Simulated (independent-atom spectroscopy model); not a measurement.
**X-ray reflectivity of Hf / MgO**

Calculated: specular X-ray reflectivity by Parratt recursion with Névot-Croce roughness and Henke factors; no beam divergence or background; θ is the grazing angle of incidence, not 2θ. Photon energy 8047.8 eV; layers from the top.

```
layer  density (g/cm³)  thickness (nm)  roughness of its top (nm)
   Hf            11.86            4.16                       0.75
  MgO             3.58       substrate                       0.49
```

(θ (°), log₁₀ R): (0.100, -0.02), (0.150, -0.03), (0.200, -0.04), (0.250, -0.07), (0.300, -0.27), (0.350, -0.45), (0.400, -0.61), (0.450, -0.76), (0.500, -0.91), (0.550, -1.07), (0.600, -1.24), (0.650, -1.42), (0.700, -1.60), (0.750, -1.80), (0.800, -2.01), (0.850, -2.25), (0.900, -2.51), (0.950, -2.81), (1.000, -3.16), (1.050, -3.61), (1.100, -4.26), (1.150, -5.32), (1.200, -4.63), (1.250, -4.17), (1.300, -3.96), (1.350, -3.85), (1.400, -3.80), (1.450, -3.80), (1.500, -3.83), (1.550, -3.88), (1.600, -3.96), (1.650, -4.05), (1.700, -4.17), (1.750, -4.31), (1.800, -4.46), (1.850, -4.63), (1.900, -4.83), (1.950, -5.04), (2.000, -5.26), (2.050, -5.49), (2.100, -5.68), (2.150, -5.81), (2.200, -5.86), (2.250, -5.86), (2.300, -5.84), (2.350, -5.84), (2.400, -5.85), (2.450, -5.87), (2.500, -5.92), (2.550, -5.98), (2.600, -6.05), (2.650, -6.13), (2.700, -6.23), (2.750, -6.34), (2.800, -6.45), (2.850, -6.57), (2.900, -6.69), (2.950, -6.81), (3.000, -6.92), (3.050, -7.04)

The reflectivity stays below one half from 0.35° on. Away from its ends the grid shows 2 minima deeper than 0.02 in log₁₀ R, and log₁₀ R is -7.0 at 3.05°.
